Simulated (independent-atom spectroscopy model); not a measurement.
## RbLuS₂O₈: photoelectron survey

Material: RbLuS₂O₈, density 4.294 g/cm³ (from a DFT-relaxed cell). Peak areas are calculated for a homogeneous solid (computed cross sections, dipole angular factors, TPP-2M paths, tabulated binding energies of the elements, no chemical shifts). The TPP-2M gap parameter is set to 0, which shortens the paths if the solid is an insulator. At this photon energy non-dipole terms are ignored and TPP-2M is extrapolated. Listed are full shells bound by more than 14 eV, with kinetic energy above 150 eV and area above 1 % of the strongest (a doublet is listed only if both partners pass the cuts on binding and kinetic energy, and then whole if its stronger partner passes 1 %); Auger lines and the 2s levels of N, O and F are left out, and shallow levels are bands in real solids.

Conditions: photon energy 2984.3 eV, 54.7° between source and analyser.

| binding energy (eV) | assignment | relative intensity |
| --- | --- | --- |
| 15.3 | Rb 4p3/2 | 1.3 |
| 16.3 | Rb 4p1/2 | 0.69 |
| 26.7 | Lu 5p3/2 | 3.0 |
| 30.5 | Rb 4s | 1.1 |
| 33.6 | Lu 5p1/2 | 1.6 |
| 57.3 | Lu 5s | 1.6 |
| 112.0 | Rb 3d5/2 | 3.6 |
| 113.0 | Rb 3d3/2 | 2.5 |
| 162.5 | S 2p3/2 | 3.5 |
| 163.6 | S 2p1/2 | 1.8 |
| 196.3 | Lu 4d5/2 | 26.3 |
| 206.1 | Lu 4d3/2 | 18.9 |
| 230.9 | S 2s | 8.8 |
| 239.1 | Rb 3p3/2 | 11.9 |
| 248.7 | Rb 3p1/2 | 6.3 |
| 326.7 | Rb 3s | 7.2 |
| 359.2 | Lu 4p3/2 | 21.0 |
| 412.4 | Lu 4p1/2 | 10.3 |
| 506.8 | Lu 4s | 8.2 |
| 532.0 | O 1s | 44.8 |
| 1589.0 | Lu 3d5/2 | 100.0 |
| 1639.0 | Lu 3d3/2 | 69.2 |
| 1804.0 | Rb 2p3/2 | 51.1 |
| 1864.0 | Rb 2p1/2 | 26.1 |
| 2024.0 | Lu 3p3/2 | 40.4 |
| 2065.0 | Rb 2s | 16.8 |
| 2264.0 | Lu 3p1/2 | 14.8 |
| 2472.0 | S 1s | 40.9 |
| 2491.0 | Lu 3s | 7.7 |

Q: How do the shares of the listed intensity compare with the atomic fractions?

A: Lu: 58.6 % of the intensity, 8.3 % of the atoms; Rb: 23.3 % of the intensity, 8.3 % of the atoms; S: 10.0 % of the intensity, 16.7 % of the atoms; O: 8.1 % of the intensity, 66.7 % of the atoms. Subshell cross sections and mean free paths differ from peak to peak.
